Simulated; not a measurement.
The relaxed structure here is a generated cell of CoSn3: the first start was made by placing the elements on the sites of a structure type, and the end was not matched to a known phase here, so it may be hypothetical.

The end point of a relaxation of CoSn$_{3}$. All values below come from PBE (plane waves to 420 eV, PAW, scalar-relativistic).

```
CELL_PARAMETERS angstrom
      4.49260     0.00000     0.00000
      0.00000     4.49260     0.00000
      0.00000     0.00000     4.49260
ATOMIC_POSITIONS crystal
  Sn 0.50000 0.50000 0.00000
  Sn 0.00000 0.50000 0.50000
  Sn 0.50000 0.00000 0.50000
  Co 0.00000 0.00000 0.00000
```

Question: Find the space group and the Wyckoff positions (tolerance 0.01 Å).

Answer: Space group Pm-3m (No. 221); a = 4.4926 Å, b = 4.4926 Å, c = 4.4926 Å, α = 90.00°, β = 90.00°, γ = 90.00°

```tsv
atom	site	symmetry	x	y	z
Sn	3c	4/mm.m	0.0000	0.5000	0.5000
Co	1a	m-3m	0.0000	0.0000	0.0000
```

This is the Cu3Au type.

Question: Give the shortest distances between elements (the closest pairs, up to four, under 3.6 Å).

Answer: Sn–Sn 3.18 Å; Co–Sn 3.18 Å.

```json
{
 "volume_per_atom": "22.67 Å³",
 "band_gap": "zero (metallic)",
 "Density of states at the Fermi level": "about 1.1 states/eV/atom (0.05 eV Fermi–Dirac broadening, 10×10×10 k-mesh)",
 "magnetic_moment": "net 0.37 μB/atom, ferromagnetic"
}
```

Spin state reached: ferromagnetic (net 0.37 μB/atom), from parallel starting moments; other spin orders were not run from this start.

The run could not lose the symmetry of its start, so the end can be a saddle point.

All atoms sit on sites fixed by symmetry, so only the cell could relax.
